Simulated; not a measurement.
Values for one crystal, relaxed and computed with DFT-PBEsol with PAW potentials; other levels are named.

| Property | Result |
|---|---|
| Volume per atom | 20.67 Å³ |
| Electronic character | metallic (no gap) |
| Bulk modulus (Birch–Murnaghan fit) | 129 GPa |
| Mechanical stability | unstable (C has a negative eigenvalue) |
| Gap with spin–orbit coupling | none (metallic) |
| Highest zone-centre frequency | 3.75 THz |
| Elastic constants (relaxed ions, GPa) | C11 = 304, C12 = 41.3, C44 = -62.9 |

Pick the material that matches.
(A) TeMo, rock salt
(B) BiTe, rock salt
(C) BeTe, rock salt
(D) TaAs, CsCl type

A, TeMo, rock salt

Space group Fm-3m (rock salt). The start of the workflow was typed in or built on a structure type; neither database checked (COD, Materials Project) lists it. Its standing as an ambient phase is unchecked. The PBEsol relaxation kept the symmetry of its start. No spin polarisation was allowed. Its formation energy is positive at this level, so the cell may be metastable or incomplete. As this level gives no gap, shear constants depend on the k-mesh and smearing (Fermi–Dirac, 0.1 eV here). As this level gives no gap, phonon frequencies hold no LO–TO term and depend on the k-mesh and smearing (Fermi–Dirac, 0.1 eV here). On the denser mesh and wider smearing of the elastic run this cell carries a stress of 0.6 GPa. Scalar-relativistic: spin–orbit coupling is off unless named, which matters more the heavier the elements.

Potentials: the earlier of the program's two PAW sets. The files were generated under PBE; for other functionals the program regenerates the frozen cores, and for LDA and PBEsol the local potential too.
